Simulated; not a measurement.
GaAs (zinc blende, F-43m), a = 5.682 Å, b = 5.682 Å, c = 5.682 Å, α = 90.00°, β = 90.00°, γ = 90.00°; the cell used has 2 atoms.

Relaxed with the unnamed program at the HSE06 level (PAW). Indices refer to the conventional cell of F-43m, a = b = c = 5.6825 Å, α = β = γ = 90.00°.

Problem. Simulate the powder diffraction pattern (Fe Kα, λ = 1.93735 Å; lines above 1 %) up to 2θ = 90°.

Solution. Simulated powder pattern, Fe Kα, λ = 1.93735 Å (kinematic, ideal powder, no thermal factors, no anomalous dispersion; the 30 strongest lines at most, above 1 %, up to 2θ = 90°):

```tsv
2θ (°)	d (Å)	I/Imax (%)	hkl
34.35	3.281	100	(111)
57.65	2.009	71	(220)
68.86	1.713	42	(311)
85.98	1.421	12	(400)
```

Symmetry was held in the HSE06 relaxation.

Potentials: the later of the program's two PAW sets.
